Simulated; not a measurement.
# BP in Pnma

Space group Pnma (No. 62); a = 6.2040 Å, b = 3.2143 Å, c = 5.3638 Å, α = 90.00°, β = 90.00°, γ = 90.00°

```csv
atom,site,symmetry,x,y,z
B,4c,.m.,0.1628,0.2500,0.3995
P,4c,.m.,0.3379,0.2500,0.1072
```

**Question.** Do the factor-group analysis of the Γ-point phonons.

**Answer.** Point group mmm, 8 atoms in the primitive cell, 24 modes. Γ = 4Ag + 2B1g + 4B2g + 2B3g + 2Au + 4B1u + 2B2u + 4B3u. Acoustic: B1u + B2u + B3u. IR active: 3B1u + B2u + 3B3u. Raman active: 4Ag + 2B1g + 4B2g + 2B3g. Silent: 2Au. (Labels as in phonopy's character tables, standard setting.)

Cell and atoms are relaxed ones (PBE+D3(BJ), not spin-polarised). The cell is a decorated prototype, which may or may not be a known phase. Worked out with spglib and pymatgen to 0.01 Å.
